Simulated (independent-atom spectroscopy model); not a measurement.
**Ion backscattering of Fe₃Mo₆PtN₂**

Material: Fe₃Mo₆PtN₂, density 10.626 g/cm³ (from a DFT-relaxed cell). Simulated ion backscattering from a thin film (Rutherford cross sections with L'Ecuyer screening, mean atomic weights, no energy loss or resonances); ideal resolution, and atoms about as light as the ion give no peak.

Input settings:

```yaml
task: "rbs"
elements: ["Fe", "Mo", "Pt", "N"]
counts: [3, 6, 1, 2]
density: 10.626   # g/cm^3
ion: "Li"
ion_energy: 3.0   # MeV
scattering_angle: 165   # deg
```

Conditions: 3 MeV ⁷Li ions, scattering angle 165°.

```tsv
energy (keV)	assignment	relative intensity	kinematic factor	cross section (b/sr)
343	N	0.54	0.1144	0.0375
1826	Fe	18.8	0.6086	0.875
2249	Mo	100.0	0.7497	2.32
2604	Pt	57.4	0.8681	8.00
```

Q: How do the shares of the listed intensity compare with the atomic fractions?

A: Mo: 56.6 % of the intensity, 50.0 % of the atoms; Pt: 32.5 % of the intensity, 8.3 % of the atoms; Fe: 10.7 % of the intensity, 25.0 % of the atoms; N: 0.3 % of the intensity, 16.7 % of the atoms. The Rutherford cross section grows roughly as Z².
